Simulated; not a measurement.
Settings compared: TiGaF3

The command:

```bash
dft run input.yaml --threads 1 --pin off --max-ram 2560MiB --backend cpu --events-out ev --progress --plain --runs-dir out
```

input.yaml:

```yaml
crystal:
  lattice:
    - [2.565296, -4.915306, 0.0]
    - [0.0, 3.127061, -4.57848]
    - [3.426416, 4.915306, 0.0]
  atoms:
    - { symbol: F, position: [0.53, 0.785, 0.67] }
    - { symbol: F, position: [0.215, 0.075, 0.67] }
    - { symbol: F, position: [0.925, 0.47, 0.67] }
    - { symbol: F, position: [0.47, 0.215, 0.33] }
    - { symbol: F, position: [0.785, 0.925, 0.33] }
    - { symbol: F, position: [0.075, 0.53, 0.33] }
    - { symbol: Ti, position: [0.142, 0.858, 0.426] }
    - { symbol: Ti, position: [0.858, 0.142, 0.574] }
    - { symbol: Ga, position: [0.352, 0.648, 0.056] }
    - { symbol: Ga, position: [0.648, 0.352, 0.944] }
  symmetry: { tolerance: 0.0003 }
kpoints:
  mp_grid: { grid: [4, 4, 4], shift: [0, 0, 0] }
magnetization:
  spin_polarized: false
scf:
  occupations: { method: fermi_dirac }
hamiltonian:
  pseudopotentials: { kind: paw }
  xc: r2scan
basis:
  ecutwfc: 500
output:
  forces: true
  stress: true
  eigenvalues: true
  write_density: true
  write_potential: true
  elf: true
  volumetric_format: npy
```

Origin of the cell: a known structure type with other elements, at an estimated volume, so it need not be a known compound.

The smearing width isn't typed, so it takes its default of 0.1 eV.

Output of this run (shortened):

```
Warning: crystal.lattice misses the space group found at crystal.symmetry.tolerance 3.0e-4 in a digit that the deck types, which is why this is a warning: making the lattice exact moves one o […]
Pseudopotentials: kind: paw
Pseudopotential: F, paw, valence charge 7, recommended cutoff 500 eV (meta_gga), F.paw
Pseudopotential: Ti, paw, valence charge 12, recommended cutoff 500 eV (meta_gga), Ti.paw
Pseudopotential: Ga, paw, valence charge 13, recommended cutoff 500 eV (meta_gga), Ga.paw
Functional definition: r2SCAN
  exchange = r2scan_x(k0 = k0, k1 = k1, a1 = a1)
  correlation = r2scan_c
Crystal: 10 atoms, lattice volume = 134.841 Å³
Basis set: ecut = 500 eV, 3385 PW (Γ), exchange–correlation on 180×180×180 points (64 copies of the dense FFT grid, shifted against one another)
Bands: 56, of which v1, the nominal top of the filled ones, is band 46 counted from 1 (45 counted from 0)
[… 12 lines left out …]
Initial density: superposition of atomic densities (neutral atoms: chi_scale 0, normalization atom), corrected by the library's trained network
Functional: x = r2scan, c = r2scan; τ floored in thin density (d = 2e-4 eV/Å³)
SCF iter   1: F=—  HF=-17452.373568 eV  Δρ=1.57e-2  dr2=3.28e-1  dr2_τ=2.86e-1
SCF iter   2: F=—  HF=-17452.574182 eV  Δρ=5.64e-3  dr2=3.51e-2  dr2_τ=4.18e-3
SCF iter   3: F=—  HF=-17452.570777 eV  Δρ=4.94e-3  dr2=2.56e-2  dr2_τ=2.70e-4
SCF iter   4: F=—  HF=-17452.556366 eV  Δρ=1.46e-3  dr2=2.79e-3  dr2_τ=8.32e-5
SCF iter   5: F=—  HF=-17452.556512 eV  Δρ=4.23e-4  dr2=2.18e-4  dr2_τ=1.21e-5
SCF iter   6: F=—  HF=-17452.556583 eV  Δρ=1.50e-4  dr2=2.38e-5  dr2_τ=1.98e-6
SCF iter   7: F=—  HF=-17452.556615 eV  Δρ=3.38e-5  dr2=2.22e-6  dr2_τ=7.20e-8
SCF iter   8: F=-17452.556616 eV  HF=-17452.556616 eV  Δρ=5.98e-6  dr2=6.92e-8  dr2_τ=3.09e-9
SCF 1 converged in 8 iterations: F = -17452.556616 eV  dr2 = 6.92e-8
SCF converged after 8 iterations
Free energy (F): -17452.556616 eV
Harris-Foulkes:  -17452.556616 eV  (|F-HF|=1.37e-8)
Internal energy: -17452.172219 eV  (E = F + TS)
E sigma→0 (E₀):  -17452.364417 eV
Entropy (-TS):   -0.384397 eV (-38.440 meV/atom)
Fermi energy:    9.564294 eV
--- Per-component energies (eV) ---
  E_band       = -803.916212
  E_kinetic    = 2028.819052
  E_local      = -9549.643524  (includes V_loc(G=0)·N_el)
  E_nonlocal   = 1297.480289
  E_hartree    = 4011.589799
  E_xc         = -788.107624
  E_vxc        = -1082.175661  (∫ρ·V_xc dr)
  E_paw        = -7322.795391  (= ΣΔE_a)
  E_vpaw       = -1596.019536  (= ΣTr[D̂ρ^β])
  E_aug_tail   = 0.006301  (compensation charges beyond the density's cutoff)
  E_vtau       = 74.437428  (kinetic-family band-sum trace: ∫τ·v_τ [+ j·A + Jᵃ·Aᵃ] dr)
  E_ewald      = -7127.519718
  E_core_change = -2.001403  (= ΣΔE_core)
  E_smearing   = -0.384397  (= −TS)
  Σ components = -17452.556616   (vs F -17452.556616, Δ=0.00e0)
--- Forces (eV/Å), atoms counted from 1 ---
  atom   1  F     -0.554582     0.022287     0.181774
[… 4 lines left out …]
  atom   6  F      0.298859     0.000836     0.501779
  atom   7  Ti    -0.154086    -0.080418    -0.054925
  atom   8  Ti     0.154086     0.080418     0.054925
  atom   9  Ga     0.046255     0.024141     0.016488
  atom  10  Ga    -0.046255    -0.024141    -0.016488
  max |Σ_I F_I| component: 1.94e-16 eV/Å
--- Stress (GPa, compression-positive) ---
       11.625311       1.274689       0.870602
        1.274688       9.848166       0.454368
        0.870603       0.454365       9.493236
  P = ⅓ Tr σ = 10.3222 GPa (103.222 kbar)
```

The same input was run again with these changes:

1. `scf.lower_state_search` default → "off"; `hamiltonian.dispersion` default → d4; `scf.eigensolver.kind` default → davidson
2. `hamiltonian.xc` r2scan → revpbe
3. `basis.xc_grid` default → 4; `scf.occupations.method` fermi_dirac → tetrahedron
4. `magnetization` { spin_polarized: false } → { spin_polarized: true, initial_magnetization: 15 }; `scf.max_iter` default → 75; typed moments: none

```tsv
run	end	SCF iterations	P (GPa)	max force component (eV/Å)	moment (μB)	ΔE(σ→0) (meV/atom)
base	converged	8	10.32	0.556	–	0
1	converged	9	9.65	0.556	–	–
2	converged	9	16.18	0.504	–	–
3	converged	12	10.05	0.585	–	4.43
4	cut by time	39	–	–	–	–
```

Energies are compared only where functional, datasets, charge and starting cell are the same.

Caveats of the base run: no moments, though an odd count or open d shells may carry them; the k mesh is coarse if the cell is a metal.

Run 2: forces of this functional can be a tenth off on datasets made under PBE.
Run 3: forces and stress under tetrahedra may miss the slope of the energy.

The base run ran for 13 s on 1 thread of Intel(R) Xeon(R) 6975P-C (Granite Rapids) (shared host), peak memory 0.89 GiB, from the program's own first density.
